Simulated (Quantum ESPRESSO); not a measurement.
Mg3ZnO4: field gradients at the nuclei

```xyz
8
Lattice="4.2801 0.0000 0.0000 0.0000 4.2801 0.0000 0.0000 0.0000 4.2801" Properties=species:S:1:pos:R:3 pbc="T T T"
Mg     0.0000     2.1400     2.1400
Mg     2.1400     0.0000     2.1400
Mg     2.1400     2.1400     0.0000
Zn     0.0000     0.0000     0.0000
O      2.1400     0.0000     0.0000
O      0.0000     2.1400     0.0000
O      0.0000     0.0000     2.1400
O      2.1400     2.1400     2.1400
```
Geometry: a computed entry of the Materials Project; it was not checked against measured cells. It is Mg3ZnO4 in Pm-3m; whether this form has been observed was not checked. Stability against distortions was not tested.

Principal values are ordered |Vxx| ≤ |Vyy| ≤ |Vzz|, η = (Vxx − Vyy)/Vzz, and C_Q = eQVzz/h is given by its size. Cores are frozen. Against all-electron runs on small test molecules, this scheme's |Vzz| missed by −2 to +6 % on O. The structure is static (0 K, no zero-point motion).

Quadrupole moments taken as inputs (sizes, barn, from the tables of PySCF and pymatgen): ²⁵Mg 0.199, ⁶⁷Zn 0.15, ¹⁷O 0.0256.

### Question
What do the calculations give at each independent site (field gradients by PBE PAW (JTH datasets; density from pw.x of a modified build of Quantum ESPRESSO, gradients reconstructed from it by a script), 22.5 Ha, k-mesh 5×5×5 through Γ)?

### Answer
```tsv
site	site symmetry	Vzz (10²¹ V/m²)	η_Q	∣C_Q∣ (MHz)
Mg (atoms 1, 2, 3)	4/mmm	under 0.2	–	under 0.94 (²⁵Mg)
Zn (atom 4)	m-3m	0	–	0 (⁶⁷Zn)
O1 (atoms 5, 6, 7)	4/mmm	3.98	0.00	2.47 (¹⁷O)
O2 (atom 8)	m-3m	0	–	0 (¹⁷O)
```
